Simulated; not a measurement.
GaAs (zinc blende, space group No. 216) at seven volumes, DFT-r²SCAN with PAW potentials, scaled uniformly. One row is withheld.

```json
[
 {"V (Å³/atom)": "20.685", "P (GPa)": "8.48", "gap on the k-mesh (eV)": "1.57"},
 {"V (Å³/atom)": "21.366", "P (GPa)": "?", "gap on the k-mesh (eV)": "?"},
 {"V (Å³/atom)": "22.048", "P (GPa)": "2.37", "gap on the k-mesh (eV)": "1.22"},
 {"V (Å³/atom)": "22.730", "P (GPa)": "0.00", "gap on the k-mesh (eV)": "0.97"},
 {"V (Å³/atom)": "23.412", "P (GPa)": "-2.00", "gap on the k-mesh (eV)": "0.73"},
 {"V (Å³/atom)": "24.094", "P (GPa)": "-3.69", "gap on the k-mesh (eV)": "0.51"},
 {"V (Å³/atom)": "24.776", "P (GPa)": "-5.11", "gap on the k-mesh (eV)": "0.30"}
]
```

Fit the shown pressures and predict the withheld one.

P = (3/2)B₀(x^(7/2) − x^(5/2))[1 + (3/4)(B′ − 4)(x − 1)] with x = (V₀/V)^(2/3). Least squares on the six rows gives V₀ = 22.730 Å³/atom, B₀ = 72.3 GPa, B′ = 4.61. At V = 21.366, x = 1.0421 and P = 5.16 GPa. The run itself gave 5.17 GPa.

Do the same for the gap.

A parabola in y = ln(V/V₀) gives E_g = 0.97 + (-7.3)y + (-9)y² eV; at y = -0.0619 that is 1.39 eV. The run gave 1.48 eV, so one smooth curve does not hold; the edges may move to other bands or points.

Space group F-43m (zinc blende). The cell was relaxed with r²SCAN under the symmetry of its start; phonons on a q-mesh show no instability. Scalar-relativistic: spin–orbit coupling is off unless named, which matters more the heavier the elements.

Potentials: the earlier of the program's two PAW sets. The files were generated under PBE; for other functionals the program regenerates the frozen cores, and for LDA and PBEsol the local potential too.
